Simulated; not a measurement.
An input:

Input:
```yaml
crystal:
  lattice:
    - [4.1018166185, 0.0, 0.0]
    - [0.0, 4.1018166185, 0.0]
    - [0.0, 0.0, 5.8456782106]
  atoms:
    - { symbol: In, position: [0.0, 0.0, 0.5] }
    - { symbol: Ga, position: [0.5, 0.5, 0.0] }
    - { symbol: As, position: [0.5, 0.0, 0.7698867807] }
    - { symbol: As, position: [0.0, 0.5, 0.2301132193] }
kpoints:
  mp_grid: { grid: [10, 10, 7] }
  band_path:
    path:
      - [[0.0, 0.0, 0.0], [0.0, 0.5, 0.0], [0.5, 0.5, 0.0], [0.0, 0.0, 0.0], [0.0, 0.0, 0.5], [0.0, 0.5, 0.5], [0.5, 0.5, 0.5], [0.0, 0.0, 0.5]]  # Γ-X-M-Γ-Z-R-A-Z
      - [[0.0, 0.5, 0.0], [0.0, 0.5, 0.5]]  # X-R
      - [[0.5, 0.5, 0.0], [0.5, 0.5, 0.5]]  # M-A
    npoints: 12
basis: { xc_grid: 2 }
hamiltonian:
  xc: lda
  pseudopotentials: { kind: paw }
scf:
  n_extra_bands: 8
  convergence: { dr2_threshold: 0.0000000001 }
  occupations: { method: gaussian, width: 0.05 }
checkpoint: { write: metal.run }
output:
  forces: true
  stress: true
  eigenvalues: true
  cutoff_correction: 700 eV
  dos:
    e_range: [-15.0, 12.0]
    de: 0.05
    nscf_kmesh: { grid: [15, 15, 11] }
    projected: { site_lists: { cell: [As, Ga, In] } }
```

Problem. How many symmetry operations and irreducible k-points will the run report?

Solution. 8 operations, 84 of 700 k-points.

Problem. With a cutoff of 420 eV, how many plane waves at Γ?

Solution. 1923.

It took very roughly 40 core-seconds on shared server cores.

Space group P-4m2. The first step of the workflow began from a Materials Project structure, measured or hypothetical; the Crystallography Open Database copy checked does not list it. With In and Ga taken as one species the cell is close to the higher symmetry F-43m, so it may be an ordered model of a mixed-site phase. Whether it is the stable phase at ambient conditions was not checked. The cell was relaxed with LDA under the symmetry of its start; of distortions, only those at the zone centre were tested.

Potentials: the later of the program's two PAW sets.

The program is a plane-wave DFT code.
